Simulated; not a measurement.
NaF (rock salt), relaxed and computed with several functionals (plane waves, PAW). Much of their spread follows the volume that each gives.

```
functional  V (Å³/atom)  B₀ by P(V) fit (GPa)
----------  -----------  --------------------
r²SCAN            12.13                  54.5
PBEsol            12.40                     ?
HSE06             12.47                  49.2
PBE               12.98                  44.7
LDA               11.41                  61.2
```

Task: Fit a straight line to ln B₀ against ln V and predict the withheld value.

Result: Least squares on the 4 shown rows: ln B₀ = -2.47 × ln V + (10.137), with a scatter of 1.5 %. For PBEsol this gives 50.3. The run itself gave 48.5, a miss of 3.7 % of that. That is more than the scatter, but a line with two free parameters through four points is too loosely fixed to tell whether PBEsol really departs from the trend.

All cells were relaxed under the symmetry of their starts (and spin orders); stability against distortions was not tested throughout.

Potentials: the earlier of the program's two PAW sets. The files were generated under PBE; for other functionals the program regenerates the frozen cores, and for LDA and PBEsol the local potential too.

The program is a plane-wave DFT code.
